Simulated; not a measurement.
BN:
Space group F-43m (No. 216); a = 3.580 Å, b = 3.580 Å, c = 3.580 Å, α = 90.00°, β = 90.00°, γ = 90.00°

```tsv
atom	site	symmetry	x	y	z
B	4a	-43m	0.0000	0.0000	0.0000
N	4d	-43m	0.7500	0.7500	0.7500
```
(The calculation used a cell of 2 atoms; values per cell refer to that cell.)

This is the LDA-relaxed structure.

All from LDA (plane waves, PAW), unless another level is named. Estimate the static dielectric constant ε0 (ions relaxed, cell fixed).

6.74.

Predict the Born charges (a third of the trace).

B +1.88, N -1.88 e.

What about the electronic dielectric constant ε∞ (DFPT)?

4.57.

Give the largest static χ(2) component.

5.4 pm/V.

Symmetry was held in the LDA relaxation; phonons on a q-mesh show no instability.

Potentials: the earlier of the program's two PAW sets. The files were generated under PBE; for other functionals the program regenerates the frozen cores, and for LDA and PBEsol the local potential too.
